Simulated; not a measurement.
CdF₂:
```cif
data_CdF2
_chemical_formula_sum 'Cd1 F2'
_space_group_name_H-M_alt 'P 1'
_space_group_IT_number 1
_cell_length_a 3.74585
_cell_length_b 3.74585
_cell_length_c 3.74585
_cell_angle_alpha 60.000
_cell_angle_beta 60.000
_cell_angle_gamma 60.000
loop_
_space_group_symop_operation_xyz
  'x, y, z'
loop_
_atom_site_label
_atom_site_type_symbol
_atom_site_fract_x
_atom_site_fract_y
_atom_site_fract_z
_atom_site_occupancy
Cd1 Cd 0.00000 0.00000 0.00000 1
F1 F 0.25000 0.25000 0.25000 1
F2 F 0.75000 0.75000 0.75000 1
```

Relaxed with LDA.

Task: Decompose the optical modes at the zone centre into irreducible representations, and say which are infrared and Raman allowed.

Result: Point group m-3m: Γ_opt = T1u + T2g. Infrared: T1u. Raman: T2g.

Task: Assign frequencies (DFPT, the unnamed program at the LDA level (PAW); without the LO–TO term).

Result: T1u 237, T2g 319 cm⁻¹.

Space group Fm-3m (fluorite). The LDA relaxation kept the symmetry of its start; phonons on a q-mesh show no instability.

Potentials: the later of the program's two PAW sets.
